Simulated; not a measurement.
A starting guess for C8H4FeN6Pd:

```yaml
crystal:
  lattice:
    - [6.76000, 0.00000, 0.00000]
    - [0.00000, 7.19835, 0.00000]
    - [0.00000, 0.00000, 7.19835]
  atoms:
    - { symbol: Fe, position: [0.00000, 0.00000, 0.00000] }
    - { symbol: Pd, position: [0.00000, 0.50000, 0.50000] }
    - { symbol: N, position: [0.00000, 0.19057, 0.19057] }
    - { symbol: C, position: [0.00000, 0.30452, 0.30452] }
    - { symbol: N, position: [0.00000, 0.19057, 0.80943] }
    - { symbol: C, position: [0.00000, 0.30452, 0.69548] }
    - { symbol: N, position: [0.00000, 0.80943, 0.19057] }
    - { symbol: C, position: [0.00000, 0.69548, 0.30452] }
    - { symbol: N, position: [0.00000, 0.80943, 0.80943] }
    - { symbol: C, position: [0.00000, 0.69548, 0.69548] }
    - { symbol: N, position: [0.70710, 0.00000, 0.00000] }
    - { symbol: N, position: [0.29290, 0.00000, 0.00000] }
    - { symbol: C, position: [0.60355, 0.15837, 0.00000] }
    - { symbol: H, position: [0.68343, 0.28757, 0.00000] }
    - { symbol: C, position: [0.60355, 0.84163, 0.00000] }
    - { symbol: H, position: [0.68343, 0.71243, 0.00000] }
    - { symbol: C, position: [0.39645, 0.15837, 0.00000] }
    - { symbol: H, position: [0.31657, 0.28757, 0.00000] }
    - { symbol: C, position: [0.39645, 0.84163, 0.00000] }
    - { symbol: H, position: [0.31657, 0.71243, 0.00000] }
```

Q: What pressure and largest force component does r²SCAN+D4 in a plane-wave PAW code find here?

A: -1.6 GPa and 1.08 eV/Å.

Q: Cell and atoms are relaxed under the start's symmetry. What changes?

A: The volume shrinks by 3.3 % and the energy changes by -5 meV/atom; space group Pmmm. Structure at the end of this first relaxation, on a 4×4×4 k-mesh:
```yaml
crystal:
  lattice:
    - [6.69154, 0.00000, 0.00000]
    - [0.00000, 7.10526, 0.00000]
    - [0.00000, 0.00000, 7.12720]
  atoms:
    - { symbol: Fe, position: [0.00000, 0.00000, 0.00000] }
    - { symbol: Pd, position: [0.00000, 0.50000, 0.50000] }
    - { symbol: N, position: [0.00000, 0.18861, 0.18847] }
    - { symbol: C, position: [0.00000, 0.30328, 0.30401] }
    - { symbol: N, position: [0.00000, 0.18861, 0.81153] }
    - { symbol: C, position: [0.00000, 0.30328, 0.69599] }
    - { symbol: N, position: [0.00000, 0.81139, 0.18847] }
    - { symbol: C, position: [0.00000, 0.69672, 0.30401] }
    - { symbol: N, position: [0.00000, 0.81139, 0.81153] }
    - { symbol: C, position: [0.00000, 0.69672, 0.69599] }
    - { symbol: N, position: [0.70840, 0.00000, 0.00000] }
    - { symbol: N, position: [0.29160, 0.00000, 0.00000] }
    - { symbol: C, position: [0.60296, 0.16060, 0.00000] }
    - { symbol: H, position: [0.68684, 0.29030, 0.00000] }
    - { symbol: C, position: [0.60296, 0.83940, 0.00000] }
    - { symbol: H, position: [0.68684, 0.70970, 0.00000] }
    - { symbol: C, position: [0.39704, 0.16060, 0.00000] }
    - { symbol: H, position: [0.31316, 0.29030, 0.00000] }
    - { symbol: C, position: [0.39704, 0.83940, 0.00000] }
    - { symbol: H, position: [0.31316, 0.70970, 0.00000] }
```

This is the Hofmann framework Fe(pyrazine)[Pd(CN)4], a spin-crossover compound, in an idealised starting cell with ordered pyrazine rings and no guest molecules. The cell was relaxed with r²SCAN+D4 under the symmetry of its start; its stability against distortions is not shown here. The run is not spin-polarised, so it describes low-spin iron(II) with no unpaired electrons; the high-spin state, which has longer Fe–N bonds and a larger cell, was not run here.

Potentials: the later of the program's two PAW sets.
